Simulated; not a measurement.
With the unnamed program at the PBEsol level (PAW), GeMo$_{3}$ in the A15 (Cr3Si type) structure (Pm-3n) relaxes to a = 4.906 Å. Its formation energy from the elements is -0.21 eV/atom, with no fitted shifts.

Electronic character: metallic (no gap). Gap from PBEsol with spin–orbit coupling: none (metallic).

An equation-of-state fit gives a bulk modulus of 257 GPa. The relaxed-ion elastic constants in GPa are C11 = 469, C12 = 152, C44 = 112. The elastic constants imply a Debye temperature near 482 K. Bader charges are Ge -0.48, Mo +0.16 e.

The first step of the workflow began from a Materials Project structure, measured or hypothetical; the Crystallography Open Database copy checked does not list it. Its standing as an ambient phase is unchecked. The PBEsol relaxation kept the symmetry of its start; whether a distortion lowers the energy is not shown. The run is not spin-polarised. As this level gives no gap, shear constants depend on the k-mesh and smearing (Fermi–Dirac, 0.1 eV here). The references are the lowest solids computed at this level, not always the standard phases. Spin–orbit coupling is left out wherever it is not named.

Potentials: the later of the program's two PAW sets.
